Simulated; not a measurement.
Polymorphs of CdTe, each relaxed with plane-wave PAW HSE06:

A: P6_422
a = b = 4.570 Å, c = 10.421 Å, α = β = 90.00°, γ = 120.00°

| atom | site | symmetry | x | y | z |
|---|---|---|---|---|---|
| Cd | 3c | 222 | 0.5000 | 0.0000 | 0.0000 |
| Te | 3d | 222 | 0.5000 | 0.0000 | 0.5000 |

B: zinc blende (F-43m)
a = b = c = 6.5641 Å, α = β = γ = 90.00°

```
atom  site  symmetry       x       y       z
----  ----  --------  ------  ------  ------
Cd      4a      -43m  0.0000  0.0000  0.0000
Te      4c      -43m  0.2500  0.2500  0.2500
```

### Question
Put the candidates in order of energy per atom at 0 K, lowest first, for HSE06.

### Answer
B (+0 meV/atom), A (+119 meV/atom)

### Question
Give each one's gap.

### Answer
A 0.86 eV; B 1.50 eV.

Not the usual ambient phase: A. All cells were relaxed under the symmetry of their starts (and spin orders); stability against distortions was not tested throughout. Spin–orbit coupling is left out wherever it is not named.

Potentials: the earlier of the program's two PAW sets. The files were generated under PBE; for other functionals the program regenerates the frozen cores, and for LDA and PBEsol the local potential too.
